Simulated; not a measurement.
Crystals of one structure type (rock salt), relaxed and computed with DFT-PBE with PAW potentials.

```tsv
crystal	a (Å)	ΔH_f (eV/atom)
SiC	___	___
ScC	4.680	-0.15
TiC	4.333	-0.83
ZrC	4.708	-0.86
NbC	4.485	-0.54
HfC	4.651	-0.92
TaC	4.475	-0.60
WC	4.380	0.30
```

Task: Fill in the missing entries.

Result: 
- SiC, a (Å): 4.055
- SiC, ΔH_f (eV/atom): 0.53

Not the usual ambient phase: SiC, rock salt; WC, rock salt. Standing as an ambient phase not checked: ScC, rock salt. All cells were relaxed under the symmetry of their starts (and spin orders); stability against distortions was not tested throughout. Rows with no word on spin ran without spin polarisation. Spin–orbit coupling is left out wherever it is not named.

Potentials: the later of the program's two PAW sets.

Formation energies count from the lowest solids of the elements computed at the same level, not from gases.
